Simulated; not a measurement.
CsVBr$_{3}$:
```cif
data_Br6Cs2V2
_chemical_formula_sum 'Cs2 V2 Br6'
_space_group_name_H-M_alt 'P 1'
_space_group_IT_number 1
_cell_length_a 7.65928
_cell_length_b 7.65928
_cell_length_c 6.32173
_cell_angle_alpha 90.000
_cell_angle_beta 90.000
_cell_angle_gamma 120.000
loop_
_space_group_symop_operation_xyz
  'x, y, z'
loop_
_atom_site_label
_atom_site_type_symbol
_atom_site_fract_x
_atom_site_fract_y
_atom_site_fract_z
_atom_site_occupancy
Cs1 Cs 0.66667 0.33333 0.25000 1
Cs2 Cs 0.33333 0.66667 0.75000 1
V1 V 0.00000 0.00000 0.50000 1
V2 V 0.00000 0.00000 0.00000 1
Br1 Br 0.15939 0.84061 0.25000 1
Br2 Br 0.84061 0.15939 0.75000 1
Br3 Br 0.31878 0.15939 0.75000 1
Br4 Br 0.68122 0.84061 0.25000 1
Br5 Br 0.15939 0.31878 0.25000 1
Br6 Br 0.84061 0.68122 0.75000 1
```
The run started spin-polarised and ended antiferromagnetic, with neighbouring V moments along c antiparallel.

Relaxed with r²SCAN.

### Question
Which orbitals make up the states near the band edges in r²SCAN in a plane-wave PAW code?

### Answer
Top 1 eV of the valence band: V 3d 88 %, Br 4p 11 %. Bottom 1 eV of the conduction band: V 3d 79 %, Br 4p 13 %, outside the projected shells 5 %. Projections are on Löwdin-orthogonalised atomic valence shells; empty p or d shells of many metals are not among them.

### Question
Tabulate the density of states.

### Answer
States/eV per cell of 10 atoms, in 0.25 eV bins, energy from the valence-band maximum.

```tsv
E (eV)	total	Br 4p	V 3d	Cs 6s
-7.86	0.00	0.00	0.00	0.00
-7.61	0.00	0.00	0.00	0.00
-7.36	0.00	0.00	0.00	0.00
-7.11	0.00	0.00	0.00	0.00
-6.86	0.00	0.00	0.00	0.00
-6.61	0.00	0.00	0.00	0.00
-6.36	0.00	0.00	0.00	0.00
-6.11	0.00	0.00	0.00	0.00
-5.86	0.00	0.00	0.00	0.00
-5.61	0.00	0.00	0.00	0.00
-5.36	1.43	1.09	0.06	0.03
-5.11	5.53	4.29	0.20	0.06
-4.86	8.51	6.98	0.22	0.04
-4.61	0.78	0.68	0.01	0.01
-4.36	8.48	7.35	0.56	0.32
-4.11	17.51	15.61	1.11	0.15
-3.86	14.39	13.12	0.80	0.04
-3.61	15.13	13.37	1.38	0.08
-3.36	13.89	12.01	1.58	0.08
-3.11	12.38	11.02	1.16	0.03
-2.86	13.57	12.75	0.53	0.06
-2.61	11.12	10.66	0.24	0.06
-2.36	17.85	17.41	0.21	0.02
-2.11	3.40	3.37	0.01	0.00
-1.86	0.02	0.02	0.00	0.00
-1.61	0.00	0.00	0.00	0.00
-1.36	0.00	0.00	0.00	0.00
-1.11	0.00	0.00	0.00	0.00
-0.86	0.00	0.00	0.00	0.00
-0.61	0.00	0.00	0.00	0.00
-0.36	3.52	0.32	3.14	0.00
-0.11	20.48	2.22	18.00	0.08
0.14	0.00	0.00	0.00	0.00
0.39	0.00	0.00	0.00	0.00
0.64	0.00	0.00	0.00	0.00
0.89	0.00	0.00	0.00	0.00
1.14	0.00	0.00	0.00	0.00
1.39	0.00	0.00	0.00	0.00
1.64	0.00	0.00	0.00	0.00
1.89	0.00	0.00	0.00	0.00
2.14	0.00	0.00	0.00	0.00
2.39	1.60	0.20	1.25	0.04
2.64	14.39	2.07	11.32	0.12
2.89	0.00	0.00	0.00	0.00
3.14	0.05	0.00	0.04	0.00
3.39	6.12	0.33	4.91	0.17
3.64	24.32	1.45	19.61	0.45
3.89	9.72	1.04	7.63	0.13
4.14	0.44	0.03	0.10	0.16
4.39	0.75	0.05	0.06	0.27
4.64	2.50	0.10	0.10	0.44
4.89	5.92	0.23	0.24	0.86
5.14	10.38	0.39	0.42	1.49
5.39	12.30	0.43	0.49	1.71
5.64	11.26	0.36	0.41	1.41
5.89	11.49	0.32	0.35	0.92
6.14	9.16	0.20	0.19	0.38
6.39	11.61	0.19	0.20	0.44
6.64	10.27	0.19	0.18	0.34
6.89	9.05	0.20	0.12	0.29
7.14	9.42	0.26	0.13	0.55
```

Space group P6_3/mmc. The first step of the workflow began from a Materials Project structure, measured or hypothetical; the Crystallography Open Database files this formula in space group No. 194, but the cells were not matched. Whether it is the stable phase at ambient conditions was not checked. Symmetry was held in the r²SCAN relaxation, as lowered by the spin order; whether a distortion lowers the energy is not shown. Magnetic state: antiferromagnetic, chosen from 5 collinear starts compared on coarse meshes (ties went to the first, and starts can fall back to one state), not a proven ground state. Other orbital occupations within this spin state were not tried. No Hubbard U is applied. Scalar-relativistic: spin–orbit coupling is off unless named, which matters more the heavier the elements.

Potentials: the later of the program's two PAW sets.
